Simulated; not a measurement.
Starting cell, hypothetical Ga (space group Fmmm):

```yaml
crystal:
  lattice:
    - [0.00000, 2.53017, 5.12954]
    - [1.37132, 0.00000, 5.12954]
    - [1.37132, 2.53017, 0.00000]
  atoms:
    - { symbol: Ga, position: [0.87095, 0.87095, 0.12905] }
    - { symbol: Ga, position: [0.12905, 0.12905, 0.87095] }
```

Scan: atom 1 (Ga, nearest neighbour Ga at 2.648 Å; its periodic images, 2.7 Å or more away, move with it) is displaced along Cartesian [111], direction (0.577, 0.577, 0.577) in Cartesian axes, by s. The other atoms stay.

Calculation: r2SCAN+rVV10 (plane waves to 500 eV, PAW, scalar-relativistic). k mesh 16×16×16 (Γ-centred), Fermi-Dirac smearing 0.05 eV. With partly filled bands, energies and forces of such displacements shift with the k mesh and the smearing. F∥ is the force on the atom along that direction. Ga was placed on the black-P prototype; in this space group it isn't among the measured cells at hand, so it is a hypothetical phase, unless it forms under other conditions. Ga was relaxed with its symmetry unable to fall. The relaxation of Ga began in Cmce and ended in this group.

```
s (Å)   F∥ (eV/Å)
------  ---------
-0.260      0.457
-0.208      0.361
-0.156      0.271
-0.104      0.185
-0.052      0.097
0.000       0.008
0.052      -0.082
0.104      -0.170
0.156      -0.255
0.208      -0.339
0.260      -0.422
```

Q: What is the force constant k = d²E/ds² of this move at s = 0?

A: 1.73 eV/Å². The forces along the line at the two nearest points give (0.097 − (-0.082)) / (2·0.052) = 1.72 eV/Å²; the next pair corrects for the finite step.

(A displaced cell: forces are minus the slopes of the energy, force constants its curvatures, and phonons follow from these.)
